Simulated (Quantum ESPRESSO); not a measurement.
Field gradients of SiO2 from PBE PAW (JTH datasets; density from pw.x of a modified build of Quantum ESPRESSO, gradients reconstructed from it by a script). The input of pw.x:

```
&CONTROL
  calculation = 'scf'
  prefix = 'x'
  pseudo_dir = './pseudo'
  outdir = './out'
  tprnfor = .true.
/
&SYSTEM
  ibrav = 0
  nat = 6
  ntyp = 2
  ecutwfc = 45
  ecutrho = 180
  occupations = 'fixed'
  nbnd = 20
/
&ELECTRONS
  conv_thr = 1e-11
/
ATOMIC_SPECIES
Si 28.085 Si.GGA_PBE-JTH.UPF
O 15.999 O.GGA_PBE-JTH.UPF
CELL_PARAMETERS angstrom
   -2.452517100000     2.452517100000     3.728783400000
    2.452517100000    -2.452517100000     3.728783400000
    2.452517100000     2.452517100000    -3.728783400000
ATOMIC_POSITIONS crystal
Si     0.000000000000     0.000000000000     0.000000000000
Si     0.750000000000     0.250000000000     0.500000000000
O      0.375000000000     0.227583165200     0.352583165200
O      0.772416834800     0.125000000000     0.147416834800
O      0.875000000000     0.022416834800     0.647416834800
O      0.977583165200     0.625000000000     0.852583165200
K_POINTS automatic
6 6 6 0 0 0
```
The cell was made here from a computed Materials Project entry: strained by +2 % along the unique axis and by -1 % across it, atoms relaxed (PBE without dispersion, pw.x of Quantum ESPRESSO, symmetry kept). The parent is SiO2 in I-42d; whether this form has been observed was not checked. Stability against distortions was not tested.

Vzz is the sum of three terms, each taken along its main axis: the smooth valence density, the ions (nucleus and frozen core) with the augmentation charges of all other spheres, and the all-electron minus smooth density in the atom's own sphere. The split hangs on the datasets.  Cores are frozen. Against all-electron runs on small test molecules, this scheme's |Vzz| missed by −6 % on Si, −2 to +6 % on O.

```json
[
 {"site": "Si (atoms 1, 2)", "smooth valence density": "-0.013", "ions and other spheres": "0.008", "own sphere": "___", "Vzz (a.u.)": "___"},
 {"site": "O (atoms 3, 4, 5, 6)", "smooth valence density": "-0.415", "ions and other spheres": "0.659", "own sphere": "___", "Vzz (a.u.)": "___"}
]
```

### Question
Complete the blanks.

### Answer

- Si (atoms 1, 2), own sphere: -0.036
- Si (atoms 1, 2), Vzz (a.u.): -0.042
- O (atoms 3, 4, 5, 6), own sphere: 0.699
- O (atoms 3, 4, 5, 6), Vzz (a.u.): 0.943
